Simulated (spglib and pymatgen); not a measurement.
Film: CaC2, I4/mmm (No. 139), a = b = 3.8686 Å, c = 6.4042 Å, α = β = γ = 90.00°.

Substrate: SrTiO3, Pm-3m (No. 221), a = b = c = 3.9127 Å, α = β = γ = 90.00°; face (110).

### Question
How well do low-index faces of CaC2 match SrTiO3 (110)? Give a small common cell within about 3 % in length and 1 % in angle.

### Answer
Several could match; the one computed here: lattice matching after Zur and McGill, cells up to 250 Å², about 3 % in length and 1 % in angle, strain as put on the film; geometry alone, chemistry at the interface ignored.

```json
[
 {"film face": "(001)", "film meshes": "7", "substrate meshes": "5", "area (Å²)": "108.3", "side 1 (Å)": "3.91", "side 2 (Å)": "27.67", "angle (°)": "90.0", "strain 1 (%)": "+1.1", "strain 2 (%)": "+2.2"},
 {"film face": "(100)", "film meshes": "6", "substrate meshes": "7", "area (Å²)": "151.6", "side 1 (Å)": "3.91", "side 2 (Å)": "38.73", "angle (°)": "90.0", "strain 1 (%)": "+1.1", "strain 2 (%)": "+0.8"},
 {"film face": "(110)", "film meshes": "6", "substrate meshes": "5", "area (Å²)": "108.3", "side 1 (Å)": "5.53", "side 2 (Å)": "19.56", "angle (°)": "90.0", "strain 1 (%)": "+1.1", "strain 2 (%)": "+1.8"},
 {"film face": "(101)", "film meshes": "6", "substrate meshes": "4", "area (Å²)": "86.6", "side 1 (Å)": "3.91", "side 2 (Å)": "22.13", "angle (°)": "90.0", "strain 1 (%)": "+1.1", "strain 2 (%)": "-1.4"}
]
```

SrTiO3: The structure is the DFT-relaxed one (GGA, GGA+U or r2SCAN) of Materials Project entry mp-5229.

Structure: Materials Project mp-2482, relaxed with DFT. (spglib and pymatgen; tolerance 0.01 Å.)
